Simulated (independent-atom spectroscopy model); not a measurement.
**Electron backscattering and penetration of Li₂Ni₃BiO₈**

Material: Li₂Ni₃BiO₈, density 5.635 g/cm³ (from a DFT-relaxed cell). Monte Carlo simulation with 6000 electron tracks, free-atom Dirac elastic cross sections and the Joy-Luo stopping power; no straggling, secondaries or channelling.

Beam tilt 0° from the normal.

```
beam (keV)  backscatter coefficient  mean exit energy / beam energy  depth holding 99 % of tracks (nm)  median deposition depth (nm)  radius holding 90 % of exits (nm)
         7                     0.28                            0.70                                310                            98                                160
        15                     0.31                            0.71                               1000                           320                                550
        50                     0.33                            0.72                               7300                          2300                               4000
```

Run: 1.9 s of CPU time on 1 thread of Intel(R) Xeon(R) Processor @ 2.60GHz (shared host), peak memory 0.87 GiB.
